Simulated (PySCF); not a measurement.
What different calculations give for C3H3BrClF (SMILES C/C(Br)=C(\F)Cl)

**Molecular properties.** Dipole moment: 1.26 D (PBE/def2-TZVP, PySCF) [1]. Dipole moment: 1.32 D (PBE0/def2-TZVP, PySCF) [1]. Highest occupied level: -5.91 eV (PBE/def2-TZVP, PySCF) [1]. Highest occupied level: -7.11 eV (PBE0/def2-TZVP, PySCF) [1]. Mean static polarisability: 70.6 bohr³ (PBE/def2-TZVP, PySCF) [1]. Mean static polarisability: 68.6 bohr³ (PBE0/def2-TZVP, PySCF) [1]. Orbital gap: 4.48 eV (PBE/def2-TZVP, PySCF) [1]. Orbital gap: 6.72 eV (PBE0/def2-TZVP, PySCF) [1].

[1] gas phase, geometry B3LYP-D3(BJ)/def2-SVP.

Read each number with its level of theory.
